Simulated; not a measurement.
Input file for the unnamed code:

Unnamed-code input:
```yaml
crystal:
  lattice:
    - [3.2185903251, 4.0821679611, 0.0]
    - [-3.2185903251, 4.0821679611, 0.0]
    - [-1.2948737608, 0.0, 5.1361727602]
  atoms:
    - { symbol: Zr, position: [0.907396075, 0.092603925, 0.0054127406] }
    - { symbol: Zr, position: [0.4094353017, 0.5905646983, 0.9770742943] }
    - { symbol: Zr, position: [0.8244465522, 0.7306787915, 0.592734189] }
    - { symbol: Zr, position: [0.2693212085, 0.1755534478, 0.592734189] }
    - { symbol: Cu, position: [0.7173388066, 0.2826611934, 0.4483218645] }
    - { symbol: Cu, position: [0.3025534371, 0.6974465629, 0.4341938635] }
    - { symbol: Cu, position: [0.4462140894, 0.0532254705, 0.1525244295] }
    - { symbol: Cu, position: [0.9467745295, 0.5537859106, 0.1525244295] }
kpoints:
  mp_grid: { grid: [8, 8, 8] }
basis: { xc_grid: 2 }
hamiltonian:
  xc: pbesol
  pseudopotentials: { paw: { folder: ./paw }, kind: paw }
scf:
  occupations: { method: gaussian, width: 0.1 }
relax:
  f_tol: 0.002
  max_steps: 60
  cell: { stress_tol: 0.015 }
output: { eigenvalues: true }
```

Output (shortened):

```
Relaxation: its limit of steps is 60 (relax.max_steps)
Pseudopotentials: kind: paw
Pseudopotential: Zr, paw, valence charge 12
Pseudopotential: Cu, paw, valence charge 19
Functional definition: PBEsol
Crystal: 8 atoms, lattice volume = 134.967 Å³
Basis set: ecut = 420 eV, 2653 PW (Γ), exchange–correlation on 72×72×72 points (8 copies of the dense FFT grid, shifted against one another)
Bands: 75, of which v1, the nominal top of the filled ones, is band 62 counted from 1 (61 counted from 0)
Symmetry: 2 space group operations
Space group: Cm (ITA 8), of the structure as read, at distance tolerance 5.1e-5 Å
k-points: 150 of 512 (time reversal used)
PAW frozen core: Zr, regenerated for the run's functional, and the local potential with it
PAW frozen core: Cu, regenerated for the run's functional, and the local potential with it
Initial density: superposition of atomic densities (chi_scale 0.1, normalization cell, long waves kept (reshape's long-wave potential 0.00 eV rms))
Initial wavefunctions: pseudopotential atomic-orbital guess
Eigensolver: davidson
Functional: x = pbesol(κ = 0.804, μ = 0.12345679012345678), c = pbesol(β = 0.046)
all-band conjugate gradients solve this SCF's bands
SCF 1 converged in 14 iterations: F = -42870.972133 eV  dr2 = 1.06e-8
relax step   1: F+E_penalty+E_count = -42870.97213294 eV  Δ(F+E_penalty+E_count) = +0.000e0 eV  max|allowed force component| = 9.959e-3 eV/Å  Δτ_max = 0.0000 Å  P = +0.017 GPa  Ω = 134.967 Å³  (14 SCF iters, dr2 threshold 1.00e-7 eV, accepted)
density extrapolation: transplant  |δρ|_rms = 7.456e-2 e/Å³  SAD shift = 2.221e-2 e/Å³
Crystal: 8 atoms, lattice volume = 135.035 Å³
Initial density: handed on by an earlier stage of this run
Initial wavefunctions: those handed on with the density
SCF 2 converged in 7 iterations: F = -42870.972151 eV  dr2 = 6.26e-9
relax step   2: F+E_penalty+E_count = -42870.97215075 eV  Δ(F+E_penalty+E_count) = -1.781e-5 eV  max|allowed force component| = 2.555e-2 eV/Å  Δτ_max = 0.0044 Å  P = -0.033 GPa  Ω = 135.035 Å³  energy of the carried Pulay correction = -1.498e-5 eV  (7 SCF …
density extrapolation: transplant  |δρ|_rms = 7.454e-2 e/Å³  SAD shift = 4.843e-3 e/Å³
Crystal: 8 atoms, lattice volume = 134.990 Å³
SCF 3 converged in 6 iterations: F = -42870.972270 eV  dr2 = 1.72e-9
relax step   3: F+E_penalty+E_count = -42870.97227026 eV  Δ(F+E_penalty+E_count) = -1.195e-4 eV  max|allowed force component| = 1.024e-2 eV/Å  Δτ_max = 0.0023 Å  P = +0.001 GPa  Ω = 134.990 Å³  energy of the carried Pulay correction = -5.052e-6 eV  (6 SCF …
density extrapolation: transplant  |δρ|_rms = 7.454e-2 e/Å³  SAD shift = 5.126e-2 e/Å³
Crystal: 8 atoms, lattice volume = 135.039 Å³
Basis set: ecut = 420 eV, 2657 PW (Γ), exchange–correlation on 72×72×72 points (8 copies of the dense FFT grid, shifted against one another)
SCF 4 converged in 7 iterations: F = -42870.972425 eV  dr2 = 5.53e-9
relax step   4: F+E_penalty+E_count = -42870.97242527 eV  Δ(F+E_penalty+E_count) = -1.550e-4 eV  max|allowed force component| = 6.746e-3 eV/Å  Δτ_max = 0.0073 Å  P = -0.060 GPa  Ω = 135.039 Å³  energy of the carried Pulay correction = -1.574e-5 eV  (7 SCF …
density extrapolation: transplant  |δρ|_rms = 7.448e-2 e/Å³  SAD shift = 1.399e-2 e/Å³
Crystal: 8 atoms, lattice volume = 134.939 Å³
SCF 5 converged in 7 iterations: F = -42870.972504 eV  dr2 = 7.23e-9
relax step   5: F+E_penalty+E_count = -42870.97250409 eV  Δ(F+E_penalty+E_count) = -7.882e-5 eV  max|allowed force component| = 5.570e-3 eV/Å  Δτ_max = 0.0021 Å  P = +0.034 GPa  Ω = 134.939 Å³  energy of the carried Pulay correction = +5.922e-6 eV  (7 SCF …
density extrapolation: transplant  |δρ|_rms = 7.452e-2 e/Å³  SAD shift = 4.479e-3 e/Å³
Crystal: 8 atoms, lattice volume = 134.970 Å³
SCF 6 converged in 6 iterations: F = -42870.972514 eV  dr2 = 9.07e-10
relax step   6: F+E_penalty+E_count = -42870.97251395 eV  Δ(F+E_penalty+E_count) = -9.853e-6 eV  max|allowed force component| = 2.111e-3 eV/Å  Δτ_max = 0.0008 Å  P = +0.008 GPa  Ω = 134.970 Å³  energy of the carried Pulay correction = -6.413e-7 eV  (6 SCF …
density extrapolation: transplant  |δρ|_rms = 7.451e-2 e/Å³  SAD shift = 4.313e-3 e/Å³
Crystal: 8 atoms, lattice volume = 134.980 Å³
SCF 7 converged in 7 iterations: F = -42870.972514 eV  dr2 = 1.63e-10
relax step   7: F+E_penalty+E_count = -42870.97251416 eV  Δ(F+E_penalty+E_count) = -2.119e-7 eV  max|allowed force component| = 2.470e-4 eV/Å  Δτ_max = 0.0006 Å  P = +0.001 GPa  Ω = 134.980 Å³  energy of the carried Pulay correction = -2.833e-6 eV  (7 SCF …
Crystal: 8 atoms, lattice volume = 134.980 Å³
Initial wavefunctions: pseudopotential atomic-orbital guess (no wavefunctions were taken with the density)
SCF 8 converged in 10 iterations: F = -42870.972520 eV  dr2 = 1.14e-16
relax step   8: F+E_penalty+E_count = -42870.97251952 eV  Δ(F+E_penalty+E_count) = -5.365e-6 eV  max|allowed force component| = 2.491e-4 eV/Å  Δτ_max = 0.0000 Å  P = +0.001 GPa  Ω = 134.980 Å³  stress off target by 3.35e-3 GPa  SCF on the basis re-selected at …
SCF converged after 10 iterations
Stability not checked: this state was not tested for a lower state beside it, because too few of the mixer's solves of this state at the end of the SCF gave a …
Free energy (F): -42870.972520 eV
Harris-Foulkes:  -42870.972520 eV  (|F-HF|=0.00e0)
Internal energy: -42870.931998 eV  (E = F + TS)
E sigma→0 (E₀):  -42870.952259 eV
Entropy (-TS):   -0.040522 eV (-5.065 meV/atom)
Fermi energy:    15.298244 eV
--- Per-component energies (eV) ---
  E_band       = -1912.530523
  E_kinetic    = 2323.087639
  E_local      = -24160.782445  (includes V_loc(G=0)·N_el)
  E_nonlocal   = 3843.708974
  E_hartree    = 10245.699651
  E_xc         = -894.109060
  E_vxc        = -1091.861855  (∫ρ·V_xc dr)
  E_paw        = -18740.445667  (= ΣΔE_a)
  E_vpaw       = -3318.085755  (= ΣTr[D̂ρ^β])
  E_aug_tail   = 0.003615  (compensation charges beyond the density's cutoff)
  E_ewald      = -15489.582400
  E_core_change = 1.487695  (= ΣΔE_core)
  E_smearing   = -0.040522  (= −TS)
  E_closure    = 0.000000  (closes the sum)
  Σ components = -42870.972520   (vs F -42870.972520, Δ=0.00e0)
--- Forces (eV/Å), atoms counted from 1 ---
  atom   1  Zr     0.00019717     0.00000000    -0.00024909
  atom   2  Zr    -0.00008821     0.00000000    -0.00018986
  atom   3  Zr     0.00004300    -0.00004728    -0.00000254
  atom   4  Zr     0.00004300     0.00004728    -0.00000254
  atom   5  Cu    -0.00014613     0.00000000    -0.00011489
  atom   6  Cu     0.00022130     0.00000000     0.00017354
  atom   7  Cu    -0.00013506     0.00016050     0.00019269
  atom   8  Cu    -0.00013506    -0.00016050     0.00019269
  max |Σ_I F_I| component: 9.81e-9 eV/Å
--- Stress (GPa, compression-positive) ---
       -0.000668       0.000000      -0.001331
        0.000000       0.003347       0.000000
       -0.001331       0.000000       0.000263
  P = ⅓ Tr σ = 0.0010 GPa (0.010 kbar)
  The stress holds the Pulay correction. Without it, at fixed plane waves, as pw.x and ABINIT print it: P = -0.0338 GPa
  The stress includes an estimate of the error left by incomplete SCF convergence (largest component 0.0000 GPa).
--- Band table (eV; the first three rows and the last of 150) ---
  k-point 0: bands = ["-97.6726", "-97.6200", "-97.6198", "-97.5993", "-55.2037", "-55.2007", "-55.1628", "-55.1574", "-55.1444", "-55.1300", "-55.1186", "-55.1088", "-55.0973", "-55.0965", "-55.0930", "-55.0680", "-33.3401", "-33.2654", "-33.2407", …
  k-point 1: bands = ["-97.6725", "-97.6200", "-97.6198", "-97.5993", "-55.2037", "-55.2007", "-55.1628", "-55.1574", "-55.1444", "-55.1300", "-55.1186", "-55.1087", "-55.0973", "-55.0965", "-55.0930", "-55.0680", "-33.3388", "-33.2666", "-33.2407", …
  k-point 2: bands = ["-97.6725", "-97.6200", "-97.6198", "-97.5993", "-55.2037", "-55.2007", "-55.1628", "-55.1574", "-55.1444", "-55.1300", "-55.1186", "-55.1087", "-55.0973", "-55.0965", "-55.0930", "-55.0680", "-33.3354", "-33.2697", "-33.2407", …
  k-point 149: bands = ["-97.6725", "-97.6199", "-97.6199", "-97.5993", "-55.2038", "-55.2005", "-55.1634", "-55.1574", "-55.1439", "-55.1299", "-55.1184", "-55.1089", "-55.0993", "-55.0940", "-55.0935", "-55.0681", "-33.3126", "-33.2817", "-33.2438", …
  band table: 75 of 75 bands, residual norms ≤ 1.0e-3 eV
--- Relaxed structure (7 steps of the walk, 7 accepted, 1 SCFs on fresh bases) ---
  F+E_penalty+E_count = -42870.97251952 eV   max|allowed force component| = 2.491e-4 eV/Å   (the final SCF, on the basis selected at the relaxed cell)
to start a new deck from the relaxed geometry:
  cell:  # Å, volume = 134.9796 Å³
    - [3.214249033388549, 4.079002396726624, -0.01783910249741456]
    - [-3.214249033388549, 4.079002396726624, 0.01783910249741456]
    - [-1.32159455434673, 0.0, 5.154932939945147]
  atoms:
    - { symbol: Zr, position: [0.9061985527386822, 0.09380144726131806, 0.0038216020545581205] }
    - { symbol: Zr, position: [0.4083248863179751, 0.5916751136820251, 0.9777539208717586] }
    - { symbol: Zr, position: [0.8251530075239134, 0.7292131311447899, 0.5930765758809967] }
    - { symbol: Zr, position: [0.27078686885521036, 0.17484699247608687, 0.5930765758809967] }
    - { symbol: Cu, position: [0.7186378243203351, 0.2813621756796651, 0.44702603962438536] }
    - { symbol: Cu, position: [0.30277125227808643, 0.6972287477219139, 0.43444098446726503] }
    - { symbol: Cu, position: [0.44555252616160024, 0.05394491819580198, 0.1531621505600198] }
    - { symbol: Cu, position: [0.946055081804198, 0.5544474738383998, 0.1531621505600198] }
```

Cost: roughly 27 core-minutes on shared cores.

The workflow started from a Materials Project entry (that database holds measured and hypothetical structures alike); the Crystallography Open Database copy checked does not list it. Whether it is the stable phase at ambient conditions was not checked. The cell was relaxed with PBEsol under the symmetry of its start; whether a distortion lowers the energy is not shown. No spin polarisation was allowed. Spin–orbit coupling is left out wherever it is not named.

Potentials: the earlier of the program's two PAW sets. The files were generated under PBE; for other functionals the program regenerates the frozen cores, and for LDA and PBEsol the local potential too.

The unnamed code is a plane-wave DFT program.
